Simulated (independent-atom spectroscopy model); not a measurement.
X-ray reflectivity of MoS₂ / Si

Calculated: specular X-ray reflectivity by Parratt recursion with Névot-Croce roughness and Henke factors; no beam divergence or background; θ is the grazing angle of incidence, not 2θ. Photon energy 10000 eV; layers from the top.

```
layer  density (g/cm³)  thickness (nm)  roughness of its top (nm)
 MoS₂             4.66            1.77                       0.35
   Si             2.33       substrate                       0.27
```

(θ (°), log₁₀ R): (0.100, -0.01), (0.150, -0.03), (0.200, -0.75), (0.250, -1.31), (0.300, -1.64), (0.350, -1.88), (0.400, -2.07), (0.450, -2.23), (0.500, -2.37), (0.550, -2.50), (0.600, -2.62), (0.650, -2.74), (0.700, -2.84), (0.750, -2.95), (0.800, -3.05), (0.850, -3.15), (0.900, -3.25), (0.950, -3.35), (1.000, -3.45), (1.050, -3.55), (1.100, -3.65), (1.150, -3.76), (1.200, -3.86), (1.250, -3.97), (1.300, -4.08), (1.350, -4.20), (1.400, -4.32), (1.450, -4.45), (1.500, -4.58), (1.550, -4.71), (1.600, -4.86), (1.650, -5.01), (1.700, -5.18), (1.750, -5.35), (1.800, -5.54), (1.850, -5.75), (1.900, -5.96), (1.950, -6.17), (2.000, -6.35), (2.050, -6.46), (2.100, -6.47), (2.150, -6.42), (2.200, -6.35), (2.250, -6.28), (2.300, -6.23), (2.350, -6.18), (2.400, -6.16), (2.450, -6.14), (2.500, -6.13), (2.550, -6.14), (2.600, -6.15), (2.650, -6.17), (2.700, -6.20), (2.750, -6.24), (2.800, -6.28), (2.850, -6.32), (2.900, -6.38), (2.950, -6.43), (3.000, -6.50), (3.050, -6.57)

The reflectivity stays below one half from 0.2° on. Away from its ends the grid shows 1 minimum deeper than 0.02 in log₁₀ R, and log₁₀ R is -6.6 at 3.05°.
